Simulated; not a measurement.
Values for one crystal, relaxed and computed with an electronic-structure code at the r²SCAN level (PAW); other levels are named.

```yaml
volume_per_atom: 15.07 Å³
band_gap: 3.43 eV (indirect)
HSE06 gap on the r²SCAN cell: 4.16 eV
Pressure derivative B′: 7.7
Bulk modulus (Birch–Murnaghan fit): 39.6 GPa
smallest_direct_gap_on_the_standard_path: 3.50 eV
Gap with spin–orbit coupling: 3.34 eV
```

Task: Which compound is it?
(A) TePb, zinc blende
(B) SmOF, R-3m (Sm on 6c, O on 6c, F on 6c)
(C) TeO2, P4_12_12 (Te on 4a, O on 8b)
(D) ZrO2, CdI2 type

Result: C, TeO2, P4_12_12 (Te on 4a, O on 8b)

The workflow started from a Materials Project entry (that database holds measured and hypothetical structures alike); the Crystallography Open Database files this formula in space group No. 92, but the cells were not matched. Whether it is the stable phase at ambient conditions was not checked. The r²SCAN relaxation kept the symmetry of its start; its stability against distortions is not shown here. Spin–orbit coupling is left out wherever it is not named.

Potentials: the later of the program's two PAW sets.
